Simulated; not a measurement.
Sc2F2N:
```xyz
5
Lattice="3.1962 0.0000 0.0000 -1.5981 2.7680 0.0000 0.0000 0.0000 36.0000" Properties=species:S:1:pos:R:3 pbc="T T F"
F      0.0000     1.8453    15.5832
Sc     1.5981     0.9227    16.7765
N      0.0000     0.0000    18.0000
Sc     0.0000     1.8453    19.2235
F      1.5981     0.9227    20.4168
```
Free-standing layer in the xy plane with vacuum along z and no interaction between images.

Relaxed with PBE.

Task: All from DFT-PBE with PAW potentials, unless another level is named. Give the dynamical stability at Γ.

Result: no clearly imaginary mode.

Task: Give the highest zone-centre frequency.

Result: 546 cm^-1.

Space group P-3m1 (M2XT2 MXene (fcc sites)-type). The layer was typed in or built on a layer type; whether it exists free-standing was not checked. The PBE relaxation kept the symmetry of its start. The workflow began spin-polarised and lost its moments. As this level gives no gap, phonon frequencies hold no LO–TO term and depend on the k-mesh and smearing (Fermi–Dirac, 0.1 eV here).

Potentials: the later of the program's two PAW sets.
